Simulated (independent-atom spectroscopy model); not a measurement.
Calculated thin-foil intensities (RBEB ionisation, xraylib yields and rates) for an ideal detector. Only a fixed set of main lines is modelled (Kα, Kβ; from Sc Lℓ, Lη, Lα, Lβ1-4,6,15, Lγ1-3; from Gd Mα and Mβ, which are rough), and Siegbahn partners within 80 eV are merged at their weighted mean. Lines under 0.5 % are left out. Conditions: 200 keV beam, spectrum up to 10 keV.

Task: Every element of the compound shows at least one peak. Which elements are present, and in what ratio?

```tsv
energy (keV)	relative intensity
1.293	4.3
1.339	1.6
1.481	100.0
1.482	0.69
1.487	13.1
1.523	0.50
1.526	43.0
1.598	5.8
1.694	16.9
1.752	7.3
1.823	1.0
3.795	1.1
4.285	29.8
4.620	13.3
4.690	5.3
4.935	4.5
5.281	2.1
5.549	1.2
```

In this model the signal per atom, relative to the largest, is 0.985 for the peak at 1.481, 1.00 for the peak at 1.694, 0.777 for the peak at 1.487, 0.881 for the peak at 4.285.

Result: Cs₂RbAlBr₆. Assignments: 1.293 Br Lℓ, 1.339 Br Lη, 1.481 Br Lα1,2, 1.482 Rb Lℓ, 1.487 Al Kα1,2, 1.523 Br Lβ6, 1.526 Br Lβ1, 1.598 Br Lβ3,4, 1.694 Rb Lα1,2, 1.752 Rb Lβ1, 1.823 Rb Lβ3,4, 3.795 Cs Lℓ, 4.285 Cs Lα1,2, 4.620 Cs Lβ1, 4.690 Cs Lβ3,4, 4.935 Cs Lβ2,15, 5.281 Cs Lγ1, 5.549 Cs Lγ2,3. Intensity over signal per atom gives Br 100.0/0.985 ≈ 100, Rb 16.9/1.00 ≈ 17, Al 13.1/0.777 ≈ 17, Cs 29.8/0.881 ≈ 34, in the ratio 6 : 1 : 1 : 2.
